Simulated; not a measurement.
The start is a relaxed KMgH3 cell, doubled along one cell vector, shaken by Gaussian noise of σ = 0.08 Å a coordinate. The structure is fully relaxed (lattice and positions, P = 0) with PBE (plane waves to 420 eV, PAW, scalar-relativistic). The first steps use a coarse 6×6×3 k-mesh.

Starting cell:
```
KMgH3
1.0
    4.02360     0.00000     0.00000
    0.00000     4.02360     0.00000
    0.00000     0.00000     8.04721
K Mg H
2 2 6
Direct
  0.49664   0.49676   0.25990
  0.53595   0.53171   0.74958
  0.02616   0.00220   0.99987
  0.98940   0.02382   0.51169
  0.02470   0.97949   0.25762
  0.99774   0.99365   0.74205
  0.51478   0.00779   0.99919
  0.48891   0.00922   0.51994
  0.97529   0.50866   0.99443
  0.02134   0.49178   0.48125
```

**Question.** How much energy is released per atom?

**Answer.** 0.022 eV/atom.

**Question.** Does it find its way back to the structure it was made from?

**Answer.** It returns to the parent structure, Pm-3m (No. 221).

**Question.** How do the shortest distances between atoms change?

**Answer.** The closest pairs of elements (up to four, under 3.6 Å), start → end: H–Mg 1.86 → 2.01 Å; H–K 2.61 → 2.85 Å; H–H 2.66 → 2.85 Å; K–Mg 3.30 → 3.48 Å.

The end point of the relaxation:

```cif
data_H3KMg
_chemical_formula_sum 'K1 Mg1 H3'
_space_group_name_H-M_alt 'Pm-3m'
_space_group_IT_number 221
_space_group_name_Hall '-P 4 2 3'
_cell_length_a 4.02365
_cell_length_b 4.02365
_cell_length_c 4.02365
_cell_angle_alpha 90.000
_cell_angle_beta 90.000
_cell_angle_gamma 90.000
loop_
_atom_site_label
_atom_site_type_symbol
_atom_site_symmetry_multiplicity
_atom_site_Wyckoff_symbol
_atom_site_fract_x
_atom_site_fract_y
_atom_site_fract_z
_atom_site_occupancy
K1 K 1 b 0.50000 0.50000 0.50000 1
Mg1 Mg 1 a 0.00000 0.00000 0.00000 1
H1 H 3 d 0.00000 0.00000 0.50000 1
```

Final values are on a 8×8×8 k-mesh of the relaxed cell. No spin polarisation in the result.
